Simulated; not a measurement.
With the unnamed program at the PBEsol level (PAW), TaN in the hexagonal phase (P-6m2; Ta on 1b, N on 1e) relaxes to a = 2.924 Å, c = 2.870 Å. Ta has 6 nearest neighbours from 2.22 Å (trigonal prismatic); N has 6 nearest neighbours from 2.22 Å (trigonal prismatic). Its formation energy from the elements is -1.33 eV/atom, with no fitted shifts.

Electronic character: no gap, with almost no states at the Fermi level (zero-gap or semimetallic). Gap from PBEsol with spin–orbit coupling: none (metallic).

An equation-of-state fit gives a bulk modulus of 362 GPa. The relaxed-ion elastic constants in GPa are C11 = 673, C12 = 217, C13 = 160, C33 = 856, C44 = 255. The elastic constants imply a Debye temperature near 614 K. The highest mode at Γ lies at 16.64 THz.

The workflow started from a Materials Project entry (that database holds measured and hypothetical structures alike); the Crystallography Open Database files this formula in space group No. 187, but the cells were not matched. It is not the phase usual at ambient conditions (space group No. 189). Symmetry was held in the PBEsol relaxation; whether a distortion lowers the energy is not shown. No spin polarisation was allowed. A small band overlap can be real or an error of a semilocal functional. As this level gives no gap, shear constants depend on the k-mesh and smearing (Fermi–Dirac, 0.1 eV here). As this level gives no gap, phonon frequencies hold no LO–TO term and depend on the k-mesh and smearing (Fermi–Dirac, 0.1 eV here). The references are the lowest solids computed at this level, not always the standard phases (solids in place of the gases). Spin–orbit coupling is left out wherever it is not named.

Potentials: the earlier of the program's two PAW sets. The files were generated under PBE; for other functionals the program regenerates the frozen cores, and for LDA and PBEsol the local potential too.
